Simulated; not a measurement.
BiPbBrO₂:
```cif
data_Bi2Br2O4Pb2
_chemical_formula_sum 'Bi2 Pb2 Br2 O4'
_space_group_name_H-M_alt 'I4mm'
_space_group_IT_number 107
_space_group_name_Hall 'I 4 -2'
_cell_length_a 3.96098
_cell_length_b 3.96098
_cell_length_c 12.99397
_cell_angle_alpha 90.000
_cell_angle_beta 90.000
_cell_angle_gamma 90.000
loop_
_atom_site_label
_atom_site_type_symbol
_atom_site_symmetry_multiplicity
_atom_site_Wyckoff_symbol
_atom_site_fract_x
_atom_site_fract_y
_atom_site_fract_z
_atom_site_occupancy
Bi1 Bi 2 a 0.00000 0.00000 0.34083 1
Pb1 Pb 2 a 0.00000 0.00000 0.65340 1
Br1 Br 2 a 0.00000 0.00000 0.99166 1
O1 O 4 b 0.00000 0.50000 0.25705 1
```
(The calculation used a cell of 5 atoms; values per cell refer to that cell.)

Relaxed at zero pressure with r²SCAN+D4 (plane waves, PAW).

Task: The volume is lowered by 6 % and shape and atoms relax at that volume. What pressure results, and how do the axes share the change?

Result: 3.5 GPa; a -0.9 %, b -0.9 %, c -4.2 %; the energy rises by 13 meV/atom.

Task: The gap sampled on the k-mesh is 2.20 eV before. And after?

Result: 2.09 eV.

Task: Give the new structure.

Result: 
Space group I4mm (No. 107); a = 3.923 Å, b = 3.923 Å, c = 12.449 Å, α = 90.00°, β = 90.00°, γ = 90.00°

| atom | site | symmetry | x | y | z |
|---|---|---|---|---|---|
| Bi | 2a | 4mm | 0.0000 | 0.0000 | 0.3441 |
| Pb | 2a | 4mm | 0.0000 | 0.0000 | 0.6490 |
| Br | 2a | 4mm | 0.0000 | 0.0000 | 0.9936 |
| O | 4b | 2mm. | 0.0000 | 0.5000 | 0.2566 |

The phase is kept; no other phase was compared at this pressure.

The first step of the workflow began from a Materials Project structure, measured or hypothetical; the Crystallography Open Database copy checked does not list it. Its standing as an ambient phase is unchecked. The r²SCAN+D4 relaxation kept the symmetry of its start; its stability against distortions is not shown here. Scalar-relativistic: spin–orbit coupling is off unless named, which matters more the heavier the elements.

Potentials: the later of the program's two PAW sets.
